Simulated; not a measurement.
**Equation of state of Ba3Al2Si2**

A database entry relaxed whole under r2SCAN (Immm):

```yaml
crystal:
  lattice:
    - [-2.15389, 2.57352, 9.96582]
    - [2.15389, -2.57352, 9.96582]
    - [2.15389, 2.57352, -9.96582]
  atoms:
    - { symbol: Ba, position: [0.00000, 0.50000, 0.50000] }
    - { symbol: Ba, position: [0.81487, 0.81487, 0.00000] }
    - { symbol: Ba, position: [0.18513, 0.18513, 0.00000] }
    - { symbol: Al, position: [0.56545, 0.06545, 0.50000] }
    - { symbol: Al, position: [0.43455, 0.93455, 0.50000] }
    - { symbol: Si, position: [0.63345, 0.63345, 0.00000] }
    - { symbol: Si, position: [0.36655, 0.36655, 0.00000] }
```

The cell was scaled uniformly, its shape held, and the atoms relaxed at each volume with plane-wave PAW DFT (r2SCAN, 500 eV, 7×7×7 Γ-centred mesh, fermi-dirac occupations of width 0.100 eV; no spin, no spin-orbit coupling). One row is withheld.

```tsv
volume (Å³/atom)	energy over the lowest (meV/atom)	pressure (GPa)
29.672	15.6	2.64
30.304	6.9	1.68
30.935	1.8	0.82
31.566	0.0	0.03
32.198	1.1	-0.69
32.829	?	?
33.460	11.2	-1.90
```

Fit the pressures of the other rows to the third-order Birch-Murnaghan form.

With f = [(V₀/V)^(2/3) − 1]/2 and P = 3B₀f(1 + 2f)^(5/2)[1 + 3(B₀′ − 4)f/2], least squares gives V₀ = 31.59 Å³ an atom, B₀ = 37.1 GPa and B₀′ = 4.0; the rows miss the fit by less than 0.01 GPa. The slope of the energies differs from these pressures by 0.05 GPa, since they are taken to zero smearing while pressures follow the free energy.

What does the withheld row hold?

The fit gives -1.32 GPa at 32.829 Å³; the run gave -1.32 GPa and 4.9 meV an atom.

Caveats: the shape of the cell was held, so B₀ is an upper bound where the axes differ in stiffness; 0 K, fixed nuclei; the symmetry was kept, and this need not be the phase that is stable at 0 K; one mesh for all volumes; the relaxed cell lies far from the entry, by an error of the functional or of the entry; pressure is positive in compression.

Timing: 8 timed runs behind this (inputs of 7 atoms) needed 90 s to 2.4 min of wall time each (median 2.1 min), on 2 threads of Arm Neoverse V1. Launch command: `dft run input.yaml --threads 2 --pin off --max-ram 5632MiB --backend cpu --events-out ev --progress --plain --runs-dir out`. The hosts were shared, and the program was a development build.
